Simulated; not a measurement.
# Sensitivity of the gradients in MoS2 to the input

Cell: a COD entry, taken as it stands.

Space group P6_3/mmc (No. 194); a = 3.1400, c = 12.5300 Å, γ = 120.00°.

| site | Wyckoff | site symmetry | x | y | z |
| --- | --- | --- | --- | --- | --- |
| Mo | 2c | -6m2 | 0.3333 | 0.6667 | 0.2500 |
| S | 4f | 3m. | 0.3333 | 0.6667 | 0.6250 |

One atom of each set is listed.

Reference run. All values are calculated (DFT, PBE, plane waves and PAW, scalar-relativistic, collinear spin, 420 eV cutoff, Γ-centred 16×16×4 k-points, Fermi–Dirac smearing 0.02 eV), not measured. Start moments as typed (μB): 2 on each Mo, none on the rest.

(1) The input is changed as follows: `hamiltonian.xc`: pbe → r2scan. What happens to V_zz (10²¹ V/m²) and η?

Results:

(1) 

| site | V_zz reference | η reference | V_zz changed | η changed |
| --- | --- | --- | --- | --- |
| Mo | -7.33 | 0.00 | -7.44 | 0.00 |
| S | -5.30 | 0.00 | -5.35 | 0.00 |

The largest change of V_zz is on Mo, from -7.33 to -7.44. In per cent, |V_zz| changes by +1 on Mo, +1 on S (all sites that start above 0.5). The cutoff that the program takes moves with it, from 420 to 500 eV. SCF iterations: 10 and 19. New warnings: stability check not made.

On the reference run: At this cell the principal stresses reach 5 GPa in size with PBE, which can matter for small gradients. Without spin–orbit coupling (the program notes it for Mo) the gradients can shift by some per cent, and by up to a factor of two, as the program warns. The start moments die out, and the run ends without spin.

Run times: of two timed runs behind this (inputs of 6 atoms), the shorter needed 16 s of wall time and the longer 43 s, on one thread of AMD EPYC 9R45 (Zen 5). Launch command: `dft run input.yaml --threads 1 --pin off --max-ram 3072MiB --backend cpu --events-out ev --progress --plain --runs-dir out`. The hosts were shared with other jobs. The program was a development build.
